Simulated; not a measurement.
ThSiO4 in the zircon structure

Computed with an electronic-structure code (plane waves, PAW, 420 eV cutoff): PBE, scalar-relativistic, no spin polarisation, 4×4×4 k-mesh, Gaussian smearing of 0.05 eV; PAW files: the program's generated set soft_2.

```
Si Th O
1.0
    -3.59835    3.59835    3.17581
     3.59835   -3.59835    3.17581
     3.59835    3.59835   -3.17581
Si Th O
2 2 8
Direct
  0.50000 0.50000 0.00000
  0.25000 0.75000 0.50000
  0.75000 0.25000 0.50000
  0.00000 0.00000 0.00000
  0.15706 0.33341 0.82366
  0.59294 0.91659 0.67634
  0.24025 0.91659 0.32366
  0.50975 0.33341 0.17634
  0.66659 0.84294 0.17634
  0.08341 0.75975 0.67634
  0.08341 0.40706 0.32366
  0.66659 0.49025 0.82366
```

The start was a prototype's sites filled with these elements; the Crystallography Open Database holds the compound in this structure.

Cell and atoms are those of this level's equilibrium.

The cell has space group I4_1/amd (read at 0.01 Å). In it the stress is 0.04, 0.04, -0.02, 0.00, 0.00, 0.00 GPa and the largest force component 0.002 eV/Å. Each change below starts from this cell, without further relaxation. Stress is in GPa, positive in compression, in the order xx, yy, zz, yz, xz, xy; energies are counted from the cell above.

**Question.** What happens when atom 1 (Si) is moved by 0.05 Å along y?

**Answer.** The energy changes by 43.0 meV per cell, and the force on it along the shift is -1.723 eV/Å (−F/u = 34.46 eV/Å²). Stress: 0.01, 0.15, 0.12, -1.06, 0.00, 0.00. The gap on the mesh goes from 4.92 eV to 4.90 eV.
| atom | Fx (eV/Å) | Fy | Fz |
| --- | --- | --- | --- |
| Si1 | 0.000 | -1.723 | 0.180 |
| Si2 | 0.000 | 0.055 | 0.002 |
| Th3 | 0.000 | 0.356 | -0.003 |
| Th4 | 0.000 | -0.176 | 0.000 |
| O5 | 0.000 | 0.560 | 0.274 |
| O6 | 0.000 | -0.017 | -0.011 |
| O7 | 0.000 | -0.016 | 0.003 |
| O8 | 0.000 | 0.711 | -0.425 |
| O9 | -0.012 | 0.150 | -0.013 |
| O10 | -0.001 | -0.025 | 0.003 |
| O11 | 0.001 | -0.025 | 0.003 |
| O12 | 0.012 | 0.150 | -0.013 |
In a harmonic crystal the energy would rise by −½F·u = ½ × 34.46 × 0.05² eV = 43.1 meV, which matches.

**Question.** What happens when atom 9 (O) is moved by 0.05 Å along y?

**Answer.** The energy changes by 5.6 meV per cell, and the force on it along the shift is -0.225 eV/Å (−F/u = 4.49 eV/Å²). Stress: 0.01, 0.03, -0.02, -0.10, -0.01, -0.09.
```tsv
atom	Fx (eV/Å)	Fy	Fz
Si1	0.012	0.150	0.009
Si2	0.000	-0.025	0.000
Th3	-0.003	-0.015	-0.001
Th4	0.001	0.047	-0.001
O5	0.047	0.019	0.076
O6	0.031	0.028	-0.032
O7	-0.032	0.030	0.028
O8	-0.047	0.018	-0.074
O9	-0.011	-0.225	-0.008
O10	0.000	0.020	0.002
O11	0.000	-0.005	0.002
O12	0.002	-0.042	-0.002
```
In a harmonic crystal the energy would rise by −½F·u = ½ × 4.49 × 0.05² eV = 5.6 meV, which matches.

**Question.** A single strain component, atoms carried along, gave the stress -0.14, -3.53, -1.29, 0.00, 0.00, 0.00. Which component, and about how large?

**Answer.** An engineering strain of 1 % in yy; the energy changes by 17.4 meV per cell.

**Question.** A single strain component, atoms carried along, gave the stress 0.04, 0.04, -0.02, 0.00, 0.00, 0.24. Which component, and about how large?

**Answer.** An engineering strain of -1 % in xy; the energy changes by 0.6 meV per cell.

**Question.** All atoms and the cell are disturbed at random:
```xyz
12
Lattice="-3.5712 3.5531 3.1806 3.5959 -3.5472 3.2020 3.6476 3.6236 -3.1740" Properties=species:S:1:pos:R:3 pbc="T T T"
Si    0.0356    0.0187    3.2122
Si    3.6480    0.0327    1.6142
Th    0.0104    3.5881    1.6259
Th   -0.0053    0.0246   -0.0350
O     3.6215    2.3584   -1.0358
O     3.6183    1.2996    2.6478
O     3.6462   -1.2502    2.7155
O     0.0969    1.2859    2.1603
O     1.3091    0.0234    4.2454
O     4.8910    0.0070    0.5492
O     2.3295    0.0779    0.4836
O     2.3398    3.5841    1.0726
```
Give the energy change, the stress and the forces.

**Answer.** 254.6 meV per cell; stress -3.12, -0.74, -2.46, 0.54, -1.04, -0.58 GPa. The gap on the mesh goes from 4.92 eV to 4.79 eV.
| atom | Fx (eV/Å) | Fy | Fz |
| --- | --- | --- | --- |
| Si1 | -1.093 | -0.654 | -0.619 |
| Si2 | -1.112 | -0.275 | -0.368 |
| Th3 | 0.540 | 0.272 | -0.172 |
| Th4 | -0.150 | -0.572 | 0.702 |
| O5 | 0.263 | 0.484 | 0.092 |
| O6 | 0.096 | 0.182 | 0.211 |
| O7 | -0.265 | 0.730 | -0.950 |
| O8 | -0.391 | -0.139 | -0.114 |
| O9 | -0.338 | -0.132 | 0.272 |
| O10 | 0.192 | 0.098 | 0.028 |
| O11 | 0.959 | -0.417 | 1.211 |
| O12 | 1.299 | 0.422 | -0.292 |

Semilocal functionals underestimate band gaps, commonly by a third or more. No spin–orbit coupling, a notable omission for heavy elements.

Run times: 6 timed runs behind this (PBE single point; inputs of 12 atoms) needed 1.2 to 3.8 s of wall time each (median 2.1 s), on 8 threads (processor not recorded). The program was a development build.
